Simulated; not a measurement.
**Two-dimensional Ir, first-principles data**

Ir:
```yaml
crystal:
  lattice:
    - [2.56253, 0.00000, 0.00000]
    - [-1.28126, 2.21921, 0.00000]
    - [0.00000, 0.00000, 26.00000]
  atoms:
    - { symbol: Ir, position: [0.00000, 0.00000, 0.50000] }
```
The run is spin-polarised; directions of the spins, atom by atom: ↑.
Free-standing layer in the xy plane with vacuum along z and no interaction between images.

Method: plane-wave PAW PBE. Lattice and atoms are relaxed at this level; other levels are named.

**Structure**

- In-plane lattice = a = 2.563 Å
- Distance between the outermost nuclei = 0.00 Å

**Electronic structure**

- Electronic character = metallic
- Work function = 6.34 eV

**Magnetism**

- Magnetic order = ferromagnetic
- Net moment = 0.32 μB per atom

Space group P6/mmm (flat triangular-type). The layer was typed in or built on a layer type; whether it exists free-standing was not checked. It is flat by the symmetry kept. The cell was relaxed with PBE under the symmetry of its start; its stability against distortions is not shown here. Magnetic state: ferromagnetic, the only order run, not a proven ground state. The cell computed holds one magnetic atom, so no antiferromagnetic order was within reach. Scalar-relativistic: spin–orbit coupling is off unless named, which matters more the heavier the elements.

Potentials: the later of the program's two PAW sets.
